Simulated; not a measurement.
ZnSiP2 (chalcopyrite)

```
CELL_PARAMETERS angstrom
     -2.67663     2.67663     5.22239
      2.67663    -2.67663     5.22239
      2.67663     2.67663    -5.22239
ATOMIC_POSITIONS crystal
  Zn 0.75000 0.25000 0.50000
  Zn 0.00000 0.00000 0.00000
  Si 0.25000 0.75000 0.50000
  Si 0.50000 0.50000 0.00000
  P  0.13953 0.12500 0.51453
  P  0.61047 0.62500 0.48547
  P  0.37500 0.86047 0.98547
  P  0.87500 0.38953 0.01453
```

The slice is a (100) plane (indices of the conventional cell) through the point (0.140, 0.125, 0.515) (fractional), spanned by u = [101] and v = [110] in vectors of this cell: u (5.35 Å) and v (10.44 Å, at 90° to u). It covers one period; positions are fractions (u, v).

Calculation: PBEsol (plane waves to 420 eV, PAW, scalar-relativistic). k mesh 9×9×9. Inside the PAW spheres the values are not all-electron values, and peaks at nuclei hang on which shells count as valence. Relaxed ZnSiP2 has the space group of a phase filed in the COD or a table of measured cells, and wasn't matched to it further. ZnSiP2 was relaxed with its symmetry unable to fall.

Q: Predict the map of the valence electron density on the slice.

A: 
| v \ u | 0.00 | 0.17 | 0.33 | 0.50 | 0.67 | 0.83 |
|---|---|---|---|---|---|---|
| 0.88 | -0.7 | -0.7 | -0.8 | -0.7 | -0.8 | -0.8 |
| 0.75 | -1.6 | -1.1 | -0.2 | -1.3 | -0.3 | -1.2 |
| 0.62 | -0.7 | -0.8 | -0.8 | -0.7 | -0.8 | -0.7 |
| 0.50 | -1.1 | -0.4 | -1.3 | -1.6 | -1.0 | -0.2 |
| 0.38 | -0.7 | -0.8 | -0.8 | -0.7 | -0.8 | -0.7 |
| 0.25 | -1.6 | -1.1 | -0.2 | -1.3 | -0.3 | -1.2 |
| 0.12 | -0.7 | -0.7 | -0.8 | -0.7 | -0.8 | -0.8 |
| 0.00 | -1.6 | -0.3 | -1.2 | -1.6 | -1.2 | -0.3 |

Values: log₁₀ of the valence density in e/Å³. The scale is logarithmic, as a density can span decades between atoms and voids. The low values at the P nuclei come from the smoothed density inside the PAW spheres; the all-electron density is high there.
